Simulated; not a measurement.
# TmH3 and its competing phases

The calculation used DFT PBE, scalar-relativistic, plane waves, PAW, and for the lanthanide a 4f-in-core norm-conserving potential. Settings: cutoff 690 eV, Γ-centred meshes spaced at most about 0.3 Å⁻¹, and about 0.25 Å⁻¹ or finer for metals (2π included), Gaussian smearing. No spin polarisation.

Formation energies are uncorrected and refer to the elements' standard structures at the same level (H₂ as a molecule).

All energies are static (0 K, no zero-point motion). With hydrogen, zero-point motion can shift formation energies by some tens of meV/atom.

The competitors are the elements and 2 reference phases of this chemical system (from databases or known types: TmH2, TmH3), relaxed at the same level; other known phases may be missing.

The candidate was reached from: ZrPd3 type (Pm-3m).

```cif
data_structure
_symmetry_space_group_name_H-M 'P 1'
_symmetry_Int_Tables_number 1
_cell_length_a 3.2453
_cell_length_b 3.2453
_cell_length_c 3.2453
_cell_angle_alpha 90.000
_cell_angle_beta 90.000
_cell_angle_gamma 90.000
_cell_volume 34.18
loop_
_atom_site_label
_atom_site_type_symbol
_atom_site_fract_x
_atom_site_fract_y
_atom_site_fract_z
_atom_site_occupancy
Tm1 Tm 0.00000 0.00000 0.00000 1
H1 H 0.50000 0.50000 0.00000 1
H2 H 0.50000 0.00000 0.50000 1
H3 H 0.00000 0.50000 0.50000 1
```

Question: Where does it stand against these competitors?

Answer: Not the lowest form: another structure of the same formula lies lower. Its formation energy is -0.389 eV/atom. The lowest competing phase at this composition is this:

| phase | space group | source | share of atoms | ΔE_f (eV/atom) |
| --- | --- | --- | --- | --- |
| TmH3 | P-3c1 (No. 165) | Materials Project | 1.0000 | -0.602 |

The candidate lies 0.21 eV/atom above this phase. The candidate matches no cell in the subsets of the Crystallography Open Database and the Materials Project at hand. A phase this far over the hull is unlikely to be made. It has the Cu3Au (L1_2) type.

The lanthanide is trivalent by construction, without f bands, f moments or other valences. The reference runs of the other elements, and any phases without the lanthanide, used 420 eV, which shifts energies against them by under 10 meV/atom. The lanthanide's reference is the lowest of its hcp, dhcp and fcc cells.
